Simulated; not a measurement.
Task: Monolayer As (flat triangular-type, P6/mmm in the vacuum cell, 1 atoms) is relaxed with DFT-r²SCAN+D4 with PAW potentials. What in-plane lattice constant results?

Result: a = 2.721 Å.

Electronic character: metallic. Work function: 4.96 eV. Gap with spin–orbit coupling: none.

The layer was typed in or built on a layer type; whether it exists free-standing was not checked. It is flat by the symmetry kept. Symmetry was held in the r²SCAN+D4 relaxation; its stability against distortions is not shown here. Spin–orbit coupling is left out wherever it is not named.

Potentials: the later of the program's two PAW sets.
